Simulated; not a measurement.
**How far is this AlCu from the hull?**

The calculation used DFT PBE, scalar-relativistic, plane waves, PAW. All cells share a 420 eV cutoff and Γ-centred k meshes spaced at most about 0.3 Å⁻¹ (about 0.25 or finer for metals, 2π included). No spin polarisation.

Formation energies are uncorrected and refer to the elements' standard structures at the same level.

Temperature and zero-point effects are left out.

The competitors are the elements and 6 reference phases of this chemical system (from databases or known types: Al2Cu, Al3Cu, Al3Cu2, Al4Cu9, AlCu, AlCu3), relaxed at the same level; other known phases may be missing.

The candidate was reached from: Al and Cu ordered on hcp sites.

```xyz
2
Lattice="2.7915 0.0000 0.0000 -1.3958 2.4175 0.0000 0.0000 0.0000 4.0710" Properties=species:S:1:pos:R:3 pbc="T T T"
Al    0.0000    0.0000    0.0000
Cu    0.0000    1.6117    2.0355
```

Problem. Where does it stand against these competitors?

Solution. Not the lowest form: another structure of the same formula lies lower. Its formation energy is -0.129 eV/atom. The lowest competing phase at this composition is this:

```json
{"phase": "AlCu", "space group": "P-1 (No. 2)", "source": "Materials Project", "share of atoms": "1.0000", "ΔE_f (eV/atom)": "-0.220"}
```

The candidate lies 91 meV/atom above this phase. The candidate matches no cell in the subsets of the Crystallography Open Database and the Materials Project at hand. It is metastable at best. Whether it is a true minimum wasn't tested by phonons. The Crystallography Open Database lists this formula in another space group (No. 12).
